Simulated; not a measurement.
TaGe2P4:
```
CELL_PARAMETERS angstrom
      3.58982     0.00000     0.00000
     -1.79491     3.10887     0.00000
      0.00000     0.00000    45.00000
ATOMIC_POSITIONS crystal
  P  0.33333 0.66667 0.39401
  Ge 0.66667 0.33333 0.41709
  P  0.66667 0.33333 0.46833
  Ta 0.00000 0.00000 0.50000
  P  0.66667 0.33333 0.53167
  Ge 0.66667 0.33333 0.58291
  P  0.33333 0.66667 0.60599
```
The layer is periodic in x and y and isolated along z.

In-plane strain on the r²SCAN+D4-relaxed layer, atoms relaxed; plane-wave PAW r²SCAN+D4. Strained cells keep their symmetry and size, so buckling under compression is not allowed; words on stability below refer to the unstrained layer.

```json
[
 {"strain x / y (%)": "-2 / -2", "ΔE (meV/atom)": "[?]", "tension xx (N/m)": "[?]", "tension yy (N/m)": "[?]", "thickness (Å)": "[?]", "work function (eV)": "[?]"},
 {"strain x / y (%)": "-1 / 0", "ΔE (meV/atom)": "[?]", "tension xx (N/m)": "[?]", "tension yy (N/m)": "[?]", "thickness (Å)": "[?]", "work function (eV)": "[?]"},
 {"strain x / y (%)": "0 / 0", "ΔE (meV/atom)": "0.0", "tension xx (N/m)": "0.00", "tension yy (N/m)": "0.00", "thickness (Å)": "9.54", "work function (eV)": "5.42"},
 {"strain x / y (%)": "1 / 0", "ΔE (meV/atom)": "1.1", "tension xx (N/m)": "2.09", "tension yy (N/m)": "0.54", "thickness (Å)": "9.52", "work function (eV)": "5.44"},
 {"strain x / y (%)": "2 / 2", "ΔE (meV/atom)": "10.4", "tension xx (N/m)": "5.03", "tension yy (N/m)": "5.03", "thickness (Å)": "9.45", "work function (eV)": "5.49"}
]
```

**Question.** Fill in the missing entries.

**Answer.** 
- -2 / -2, ΔE (meV/atom): 11.0
- -2 / -2, tension xx (N/m): -5.75
- -2 / -2, tension yy (N/m): -5.75
- -2 / -2, thickness (Å): 9.64
- -2 / -2, work function (eV): 5.37
- -1 / 0, ΔE (meV/atom): 1.1
- -1 / 0, tension xx (N/m): -2.22
- -1 / 0, tension yy (N/m): -0.54
- -1 / 0, thickness (Å): 9.56
- -1 / 0, work function (eV): 5.41

Space group P-6m2 (MA2Z4 (prismatic core, outer Z over the empty site)-type). The layer was typed in or built on a layer type; whether it exists free-standing was not checked. The cell was relaxed with r²SCAN+D4 under the symmetry of its start; its stability against distortions is not shown here. The workflow began spin-polarised and lost its moments. The cell computed holds one magnetic atom, so no antiferromagnetic order was within reach. Scalar-relativistic: spin–orbit coupling is off unless named, which matters more the heavier the elements.

Potentials: the later of the program's two PAW sets.
